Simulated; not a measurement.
**WF₆: a bulk modulus from differences**

It was reached by relaxing an invented guess, and it needn't be the stable form of this composition.

Theory: DFT PBE, scalar-relativistic, plane waves, PAW. The final run on the 14-atom cell used 420 eV, a Γ-centred 6×6×4 mesh, 0.02 eV smearing and no spin polarisation.

```cif
data_structure
_symmetry_space_group_name_H-M 'P 1'
_symmetry_Int_Tables_number 1
_cell_length_a 5.5964
_cell_length_b 5.5964
_cell_length_c 10.0598
_cell_angle_alpha 90.000
_cell_angle_beta 90.000
_cell_angle_gamma 120.000
_cell_volume 272.86
loop_
_atom_site_label
_atom_site_type_symbol
_atom_site_fract_x
_atom_site_fract_y
_atom_site_fract_z
_atom_site_occupancy
W1 W 0.33333 0.66667 0.25000 1
W2 W 0.66667 0.33333 0.75000 1
F1 F 0.33378 0.93767 0.35635 1
F2 F 0.06233 0.66622 0.14365 1
F3 F 0.60390 0.93767 0.14365 1
F4 F 0.06233 0.39610 0.35635 1
F5 F 0.60390 0.66622 0.35635 1
F6 F 0.33378 0.39610 0.14365 1
F7 F 0.93767 0.60390 0.64365 1
F8 F 0.66622 0.60390 0.85635 1
F9 F 0.39610 0.33378 0.64365 1
F10 F 0.93767 0.33378 0.85635 1
F11 F 0.66622 0.06233 0.64365 1
F12 F 0.39610 0.06233 0.85635 1
```

The cell was set to several volumes, with shape and atoms relaxed at each where symmetry leaves them free. Pressure is positive in compression, and energies count from the lowest row.

| row | V (Å³/atom) | P (GPa) | ΔE (meV/atom) | gap on mesh (eV) |
| --- | --- | --- | --- | --- |
| 1 | 17.151 | 0.42 | 2.7 | 5.14 |
| 2 | 17.736 | ? | ? | ? |
| 3 | 18.320 | 0.17 | 0.7 | 5.16 |
| 4 | 18.905 | 0.09 | 0.2 | 5.17 |
| 5 | 19.490 | 0.02 | 0.0 | 5.17 |
| 6 | 20.074 | -0.01 | 0.0 | 5.18 |
| 7 | 20.659 | -0.04 | 0.1 | 5.19 |
| 8 | 21.439 | -0.05 | 0.5 | 5.20 |

**Question.** Find B = −V·ΔP/ΔV from rows 4 and 6 and from rows 1 and 3, and from the two its slope B′ and its value B0 at zero pressure.

**Answer.** Rows 4 and 6 give −(18.905 + 20.074)/2 × (-0.01 − (0.09))/(20.074 − 18.905) = 1.7 GPa at a mean pressure of 0.04 GPa. Rows 1 and 3 give −(17.151 + 18.320)/2 × (0.17 − (0.42))/(18.320 − 17.151) = 3.8 GPa at a mean pressure of 0.29 GPa. So B′ = (3.8 − 1.7)/(0.29 − (0.04)) = 8.40 and B0 = 1.7 − 8.40 × (0.04) = 1.4 GPa. A third-order Birch–Murnaghan fit to all the energies gives B0 = 1.5 GPa and B′ = 9.5.

**Question.** Estimate the pressure and energy of row 2.

**Answer.** From row 5, V0 = 19.490 × (1 + (0.02)/1.4) = 19.768 Å³/atom. Murnaghan's form P = (B0/B′)·[(V0/V)^B′ − 1] gives (1.4/8.40) × [(19.768/17.736)^8.40 − 1] = 0.25 GPa; the computed pressure is 0.28 GPa, so the estimate is off by -0.03 GPa. The work of compression from row 3, with the mean of the two pressures, gives ΔE = 0.7 + (0.25 + 0.17)/2 × (18.320 − 17.736)/160.2 × 1000 = 1.5 meV/atom (1 eV/Å³ = 160.2 GPa); the computed value is 1.5 meV/atom.

**Question.** Fit the gap against pressure through the other rows and estimate it at the computed pressure of row 2.

**Answer.** Over the 7 rows the mean pressure is 0.0857 GPa and the mean gap is 5.173 eV. The sums of products of deviations are S_xx = 0.1666 and S_xy = -0.01841, so the slope is -0.01841/0.1666 = -0.1105 (r = -0.93, rms misfit 0.01 eV). At 0.28 GPa the line gives 5.173 + (-0.1105) × (0.28 − 0.0857) = 5.15 eV. The computed value is 5.15 eV, so the line is off by 0.00 eV, no more than the largest miss among the fitted rows (0.01 eV). 

No dispersion correction is applied, so the spacing and binding between layers, chains or molecules are poorly described. Spin–orbit coupling, which can matter for W, is left out. Kohn–Sham gaps at this level usually fall short of measured ones. All volumes keep the k mesh of the relaxed cell. A later test with randomly moved atoms came back to the same energy, though modes that don't fit the test's cell weren't probed.

Wall times with 14 atoms in the input, where recorded: PBE cell relaxation (2 runs), 31 to 35 s each; PBE fixed-volume relaxation (7 runs), 48 to 64 s each. They ran on one thread of Intel Xeon 6975P-C (Granite Rapids). Launch command: `dft run input.yaml --threads 1 --pin off --max-ram 2560MiB --backend cpu --events-out ev --progress --plain --runs-dir out`. The times give a sense of scale, and aren't a controlled comparison. The hosts were shared with other jobs. The program was a development build.
